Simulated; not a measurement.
A run. Input:

Input:
```yaml
crystal:
  lattice:
    - [0.0, 2.48424657, 2.48424657]
    - [2.48424657, 0.0, 2.48424657]
    - [2.48424657, 2.48424657, 0.0]
  atoms:
    - { symbol: Ce, position: [0.0, 0.0, 0.0] }
    - { symbol: O, position: [0.5, 0.5, 0.5] }
kpoints:
  mp_grid: { grid: [14, 14, 14] }
hamiltonian:
  xc: r2scan
  pseudopotentials: { kind: paw }
scf:
  occupations: { method: gaussian, width: 0.05 }
relax:
  f_tol: 0.01
  max_steps: 60
  cell: { stress_tol: 0.015 }
output: { eigenvalues: true }
```

Output (shortened):

```
Pseudopotential: Ce, paw, valence charge 12
Pseudopotential: O, paw, valence charge 6
Functional definition: r2SCAN
this run first makes a single point of its starting geometry, whose open f shells choose their order, for its own SCFs to start from. `scf.lower_state_search …
Crystal: 2 atoms, lattice volume = 30.663 Å³
Basis set: ecut = 500 eV, 749 PW (Γ), exchange–correlation on 108×108×108 points (64 copies of the dense FFT grid, shifted against one another)
Bands: 19, of which v1, the nominal top of the filled ones, is band 9 counted from 1 (8 counted from 0)
Symmetry: 48 space group operations
Space group: Fm-3m (ITA 225), of the structure as read, at distance tolerance 3.1e-5 Å
k-points: 104 of 2744
SCF iter   1: F=—  HF=-7163.539685 eV  |F-HF|=—  |Δ(HF+E_count)|=         —  Δρ=1.85e-1  dr2=4.03e0  dr2_τ=3.89e-2  ethr=3.10e-3  ⟨swp⟩=4.6  Hψ=8916  notcnv=0  defer=2
preconditioner: auto → none
SCF iter   2: F=—  HF=-7161.917497 eV  |F-HF|=—  |Δ(HF+E_count)|=    1.62e0  Δρ=9.05e-2  dr2=8.60e-1  dr2_τ=1.79e-1  ethr=3.10e-3  ⟨swp⟩=3.7  Hψ=5479  notcnv=0  defer=226
SCF iter   3: F=—  HF=-7162.321067 eV  |F-HF|=—  |Δ(HF+E_count)|=   4.04e-1  Δρ=5.78e-2  dr2=9.58e-1  dr2_τ=1.26e-1  ethr=3.10e-3  ⟨swp⟩=3.8  Hψ=4815  notcnv=0  defer=230
SCF iter   4: F=—  HF=-7161.847681 eV  |F-HF|=—  |Δ(HF+E_count)|=   4.73e-1  Δρ=1.04e-2  dr2=5.28e-3  dr2_τ=6.28e-3  ethr=3.10e-3  ⟨swp⟩=2.6  Hψ=4039  notcnv=0  defer=272
SCF iter   5: F=—  HF=-7161.846196 eV  |F-HF|=—  |Δ(HF+E_count)|=         —  Δρ=7.94e-3  dr2=1.16e-2  dr2_τ=5.99e-4  ethr=2.93e-5  ⟨swp⟩=2.9  Hψ=4962  notcnv=0  defer=268
Mixer restart at iter 5: flushing history
iteration 5: the lowest order of the open f orbitals that was found in this iteration's bands is taken; no other order was found there
SCF iter   6: F=—  HF=-7161.823835 eV  |F-HF|=—  |Δ(HF+E_count)|=   2.24e-2  Δρ=4.38e-3  dr2=4.01e-3  dr2_τ=7.82e-4  ethr=2.93e-5  ⟨swp⟩=2.9  Hψ=3875  notcnv=0  defer=268
SCF iter   7: F=—  HF=-7161.814355 eV  |F-HF|=—  |Δ(HF+E_count)|=   9.48e-3  Δρ=6.73e-3  dr2=1.14e-2  dr2_τ=1.37e-3  ethr=2.23e-5  ⟨swp⟩=2.1  Hψ=3586  notcnv=0  defer=268
SCF iter   8: F=—  HF=-7161.811943 eV  |F-HF|=—  |Δ(HF+E_count)|=   2.41e-3  Δρ=1.84e-3  dr2=7.47e-4  dr2_τ=2.41e-5  ethr=2.23e-5  ⟨swp⟩=2.1  Hψ=4275  notcnv=0  defer=252
Mixer restart at iter 9: flushing history
SCF iter  15: F=-7161.802456 eV  HF=-7161.802456 eV  |F-HF|=2.86e-10  |Δ(HF+E_count)|=   2.24e-8  Δρ=2.07e-6  dr2=5.15e-10  dr2_τ=1.21e-10  ethr=1.91e-11  ⟨swp⟩=1.4  Hψ=5629  notcnv=0
SCF 1 converged in 15 iterations: F = -7161.802456 eV  dr2 = 5.15e-10
this run first made a single point of its starting geometry. It occupied open shells automatically (`scf.initial_density.shell_occupations`) …
Crystal: 2 atoms, lattice volume = 30.663 Å³
Stability of the state it starts from, as read at its close in the unpolarized treatment …
iter 1 solved again at ethr=4.80e-8 eV; its pass at ethr=3.10e-3 eV (dr2=8.65e-6 eV) is discarded
SCF iter   1: F=—  HF=-7161.802456 eV  |F-HF|=—  |Δ(HF+E_count)|=         —  Δρ=2.43e-6  dr2=6.74e-10  dr2_τ=1.65e-10  ethr=4.80e-8  ⟨swp⟩=3.9  Hψ=15011  notcnv=0
preconditioner: auto → none
SCF iter   2: F=-7161.802456 eV  HF=-7161.802456 eV  |F-HF|=2.00e-9  |Δ(HF+E_count)|=   5.90e-8  Δρ=3.04e-6  dr2=2.64e-9  dr2_τ=1.22e-10  ethr=3.74e-12  ⟨swp⟩=6.9  Hψ=7978  notcnv=0
SCF 2 converged in 2 iterations: F = -7161.802456 eV  dr2 = 2.64e-9
relax step   1: F+E_penalty+E_count = -7161.80245619 eV  Δ(F+E_penalty+E_count) = +0.000e0 eV  max|allowed force component| = 0.0 eV/Å  Δτ_max = 0.0000 Å  P = -0.088 GPa  Ω = 30.663 Å³  (2 SCF iters, dr2 threshold 1.00e-7 eV, accepted)
Crystal: 2 atoms, lattice volume = 30.623 Å³
iter 1 solved again at ethr=2.30e-7 eV; its pass at ethr=3.10e-3 eV (dr2=4.15e-5 eV) is discarded
SCF iter   1: F=—  HF=-7161.802442 eV  |F-HF|=—  |Δ(HF+E_count)|=         —  Δρ=4.08e-4  dr2=4.44e-5  dr2_τ=2.69e-5  ethr=2.30e-7  ⟨swp⟩=1.9  Hψ=10484  notcnv=0
preconditioner: auto → none
SCF iter   2: F=—  HF=-7161.802493 eV  |F-HF|=—  |Δ(HF+E_count)|=   5.11e-5  Δρ=6.48e-4  dr2=1.35e-4  dr2_τ=2.81e-6  ethr=2.30e-7  ⟨swp⟩=2.0  Hψ=2894  notcnv=0  recentre
SCF iter   3: F=—  HF=-7161.802471 eV  |F-HF|=—  |Δ(HF+E_count)|=   2.24e-5  Δρ=6.03e-5  dr2=6.63e-7  dr2_τ=1.26e-7  ethr=2.30e-7  ⟨swp⟩=2.3  Hψ=2723  notcnv=0
SCF iter   4: F=—  HF=-7161.802470 eV  |F-HF|=—  |Δ(HF+E_count)|=   5.74e-7  Δρ=2.78e-5  dr2=1.18e-7  dr2_τ=8.49e-9  ethr=3.68e-9  ⟨swp⟩=2.2  Hψ=2471  notcnv=0
SCF iter   5: F=—  HF=-7161.802470 eV  |F-HF|=—  |Δ(HF+E_count)|=   2.13e-8  Δρ=1.66e-5  dr2=7.75e-8  dr2_τ=4.76e-9  ethr=6.57e-10  ⟨swp⟩=2.0  Hψ=2815  notcnv=0
SCF iter   6: F=-7161.802470 eV  HF=-7161.802470 eV  |F-HF|=9.78e-9  |Δ(HF+E_count)|=   1.58e-8  Δρ=6.71e-6  dr2=1.34e-8  dr2_τ=4.44e-10  ethr=1.08e-10  ⟨swp⟩=3.3  Hψ=6400  notcnv=0
SCF 3 converged in 6 iterations: F = -7161.802470 eV  dr2 = 1.34e-8
relax step   2: F+E_penalty+E_count = -7161.80247046 eV  Δ(F+E_penalty+E_count) = -1.427e-5 eV  max|allowed force component| = 0.0 eV/Å  Δτ_max = 0.0000 Å  P = +0.118 GPa  Ω = 30.623 Å³  energy of the carried Pulay correction = +1.812e-5 eV  (6 SCF iters, dr2 …
Crystal: 2 atoms, lattice volume = 30.646 Å³
iter 1 solved again at ethr=7.29e-8 eV; its pass at ethr=3.10e-3 eV (dr2=1.31e-5 eV) is discarded
SCF iter   1: F=—  HF=-7161.802459 eV  |F-HF|=—  |Δ(HF+E_count)|=         —  Δρ=2.31e-4  dr2=1.41e-5  dr2_τ=8.92e-6  ethr=7.29e-8  ⟨swp⟩=1.9  Hψ=10575  notcnv=0
preconditioner: auto → none
SCF iter   2: F=—  HF=-7161.802476 eV  |F-HF|=—  |Δ(HF+E_count)|=   1.68e-5  Δρ=3.68e-4  dr2=4.37e-5  dr2_τ=9.33e-7  ethr=7.29e-8  ⟨swp⟩=2.0  Hψ=2894  notcnv=0  recentre
SCF iter   3: F=—  HF=-7161.802469 eV  |F-HF|=—  |Δ(HF+E_count)|=   7.17e-6  Δρ=3.19e-5  dr2=2.00e-7  dr2_τ=3.51e-8  ethr=7.29e-8  ⟨swp⟩=2.4  Hψ=2750  notcnv=0
SCF iter   4: F=—  HF=-7161.802469 eV  |F-HF|=—  |Δ(HF+E_count)|=   7.21e-8  Δρ=1.57e-5  dr2=3.96e-8  dr2_τ=2.80e-9  ethr=1.11e-9  ⟨swp⟩=2.2  Hψ=2492  notcnv=0
SCF iter   5: F=—  HF=-7161.802469 eV  |F-HF|=—  |Δ(HF+E_count)|=   5.39e-9  Δρ=1.03e-5  dr2=2.98e-8  dr2_τ=1.56e-9  ethr=2.20e-10  ⟨swp⟩=2.0  Hψ=2816  notcnv=0
SCF iter   6: F=—  HF=-7161.802469 eV  |F-HF|=—  |Δ(HF+E_count)|=   6.18e-9  Δρ=3.93e-6  dr2=4.60e-9  dr2_τ=1.34e-10  ethr=1.66e-10  ⟨swp⟩=2.0  Hψ=2342  notcnv=0
SCF iter   7: F=—  HF=-7161.802469 eV  |F-HF|=—  |Δ(HF+E_count)|=  8.65e-10  Δρ=1.13e-6  dr2=3.91e-10  dr2_τ=1.24e-11  ethr=2.55e-11  ⟨swp⟩=2.5  Hψ=2393  notcnv=0
SCF iter   8: F=—  HF=-7161.802469 eV  |F-HF|=—  |Δ(HF+E_count)|=  8.00e-11  Δρ=1.42e-7  dr2=5.87e-12  dr2_τ=5.17e-13  ethr=2.17e-12  ⟨swp⟩=2.3  Hψ=2587  notcnv=0
SCF iter   9: F=-7161.802469 eV  HF=-7161.802469 eV  |F-HF|=0.00e0  |Δ(HF+E_count)|=    0.00e0  Δρ=1.38e-8  dr2=4.38e-14  dr2_τ=6.89e-15  ethr=1.00e-12  ⟨swp⟩=5.2  Hψ=6107  notcnv=0
SCF 4 converged in 9 iterations: F = -7161.802469 eV  dr2 = 4.38e-14
relax step   3: F+E_penalty+E_count = -7161.80246864 eV  Δ(F+E_penalty+E_count) = -1.245e-5 eV  max|allowed force component| = 0.0 eV/Å  Δτ_max = 0.0000 Å  P = +0.000 GPa  Ω = 30.646 Å³  energy of the carried Pulay correction = +7.742e-6 eV  (9 SCF iters, accepted)
Crystal: 2 atoms, lattice volume = 30.646 Å³
iter 1 solved again at ethr=4.78e-8 eV; its pass at ethr=3.10e-3 eV (dr2=8.60e-6 eV) is discarded
SCF iter   1: F=—  HF=-7161.802463 eV  |F-HF|=—  |Δ(HF+E_count)|=         —  Δρ=1.02e-6  dr2=7.23e-11  dr2_τ=1.59e-10  ethr=4.78e-8  ⟨swp⟩=3.9  Hψ=15025  notcnv=0
preconditioner: auto → none
SCF iter   2: F=—  HF=-7161.802464 eV  |F-HF|=—  |Δ(HF+E_count)|=   4.08e-7  Δρ=9.62e-7  dr2=1.75e-10  dr2_τ=3.48e-11  ethr=1.00e-12  ⟨swp⟩=3.9  Hψ=4287  notcnv=0
SCF iter   3: F=—  HF=-7161.802464 eV  |F-HF|=—  |Δ(HF+E_count)|=  2.09e-11  Δρ=4.37e-7  dr2=2.03e-11  dr2_τ=8.17e-12  ethr=1.00e-12  ⟨swp⟩=2.2  Hψ=2304  notcnv=0
SCF iter   4: F=—  HF=-7161.802464 eV  |F-HF|=—  |Δ(HF+E_count)|=  2.73e-12  Δρ=2.87e-7  dr2=7.68e-12  dr2_τ=2.43e-12  ethr=1.00e-12  ⟨swp⟩=1.0  Hψ=1976  notcnv=0
SCF iter   5: F=-7161.802464 eV  HF=-7161.802464 eV  |F-HF|=9.09e-13  |Δ(HF+E_count)|=  9.09e-13  Δρ=1.39e-7  dr2=1.44e-12  dr2_τ=7.39e-13  ethr=1.00e-12  ⟨swp⟩=4.2  Hψ=7144  notcnv=0
SCF 5 converged in 5 iterations: F = -7161.802464 eV  dr2 = 1.44e-12
relax step   4: F+E_penalty+E_count = -7161.80246390 eV  Δ(F+E_penalty+E_count) = +4.740e-6 eV  max|allowed force component| = 0.0 eV/Å  Δτ_max = 0.0000 Å  P = +0.000 GPa  Ω = 30.646 Å³  stress off target by 3.06e-4 GPa  SCF on the basis re-selected at this …
basis re-selected at this cell: Δ(F+E_penalty+E_count) = +4.740e-6 eV, ΔP = +0.000 GPa vs the last step
the relaxation is at rest under the 48 symmetry operations that the run kept from its start: a minimum is not shown …
SCF converged after 5 iterations
Stability not checked: this state was not tested for a lower state beside it, because too few of the mixer's solves of this state at the end of the SCF gave a …
Free energy (F): -7161.802464 eV
Harris-Foulkes:  -7161.802464 eV  (|F-HF|=9.09e-13)
Internal energy: -7161.800187 eV  (E = F + TS)
E sigma→0 (E₀):  -7161.801325 eV
Entropy (-TS):   -0.002277 eV (-1.139 meV/atom)
Fermi energy:    17.121289 eV
--- Per-component energies (eV) ---
  E_band       = 47.188295
  E_kinetic    = 555.128892
  E_local      = -531.761909  (includes V_loc(G=0)·N_el)
  E_nonlocal   = -1.218164
  E_hartree    = 190.253458
  E_xc         = -296.616319
  E_vxc        = -388.654479  (∫ρ·V_xc dr)
  E_paw        = -5654.073382  (= ΣΔE_a)
  E_vpaw       = 11.585118  (= ΣTr[D̂ρ^β])
  E_aug_tail   = 0.000994  (compensation charges beyond the density's cutoff)
  E_vtau       = 21.600938  (kinetic-family band-sum trace: ∫τ·v_τ [+ j·A + Jᵃ·Aᵃ] dr)
  E_ewald      = -1423.564193
  E_core_change = 0.050436  (= ΣΔE_core)
  E_smearing   = -0.002277  (= −TS)
  E_closure    = 0.000000  (closes the sum)
  Σ components = -7161.802464   (vs F -7161.802464, Δ=0.00e0)
  [band-id]    e_kinetic+e_local+e_nonlocal+2·e_hartree+e_vxc+e_vpaw+e_augmentation_tail+e_vtau = 47.188305   (vs E_band 47.188295, Δ=1.04e-5)
--- Forces (eV/Å), atoms counted from 1 ---
  atom   1  Ce     0.00000000     0.00000000     0.00000000
  atom   2  O      0.00000000     0.00000000     0.00000000
  max |Σ_I F_I| component: 0.0 eV/Å
--- Stress (GPa, compression-positive) ---
        0.000306       0.000000       0.000000
        0.000000       0.000306       0.000000
        0.000000       0.000000       0.000306
  P = ⅓ Tr σ = 0.0003 GPa (0.003 kbar)
--- Band table (eV; the first three rows and the last of 104) ---
  k-point 0: bands = ["-19.3042", "-3.6828", "-0.6645", "-0.6645", "-0.6645", "11.8997", "11.8997", "11.8997", "16.7697", "18.1141", "18.1141", "18.1141", "18.1473", "18.1473", "18.1473", "18.3293", "18.3293", "18.3293", "18.6616"]
  k-point 1: bands = ["-19.2845", "-3.8187", "-0.6722", "-0.6722", "-0.5875", "11.7807", "11.8160", "11.8160", "16.6894", "17.8992", "17.8992", "18.0068", "18.1483", "18.2335", "18.2335", "18.5072", "18.5072", "18.5143", "18.9281"]
  k-point 2: bands = ["-19.2285", "-4.1669", "-0.6935", "-0.6935", "-0.4043", "11.4717", "11.5922", "11.5922", "16.5507", "17.7453", "17.7453", "17.9066", "18.1153", "18.1153", "18.1511", "18.7761", "18.9743", "18.9743", "19.6548"]
  k-point 103: bands = ["-18.7558", "-4.7331", "-2.2980", "-2.0198", "-0.3205", "10.8240", "12.4436", "12.5875", "16.5358", "17.1683", "17.6727", "17.7046", "17.7069", "17.7958", "18.0008", "18.8758", "19.8531", "21.7632", "24.3409"]
--- Relaxed structure (3 steps of the walk, 2 accepted, 1 SCFs on fresh bases) ---
  F+E_penalty+E_count = -7161.80246390 eV   max|allowed force component| = 0.0 eV/Å   (the final SCF, on the basis selected at the relaxed cell)
  cell:  # Å, volume = 30.6457 Å³
    - [0.0, 2.4837805823398678, 2.4837805823398678]
    - [2.4837805823398678, 0.0, 2.4837805823398678]
    - [2.4837805823398678, 2.4837805823398678, 0.0]
  atoms:
    - { symbol: Ce, position: [2.4788400501051788e-48, -2.846075613083724e-48, -3.029693394572997e-48] }
    - { symbol: O, position: [0.5, 0.5, 0.5] }
```

Cost: around 50 core-seconds (rough) on shared cores.

The first step of the workflow began from a Materials Project structure, measured or hypothetical; the Crystallography Open Database copy checked does not list it. Its standing as an ambient phase is unchecked. Symmetry was held in the r²SCAN relaxation; its stability against distortions is not shown here. The run is not spin-polarised. The 4f shell is in the valence. No Hubbard U is applied. Scalar-relativistic: spin–orbit coupling is off unless named, which matters more the heavier the elements.

Potentials: the later of the program's two PAW sets.

The program is a plane-wave DFT code.
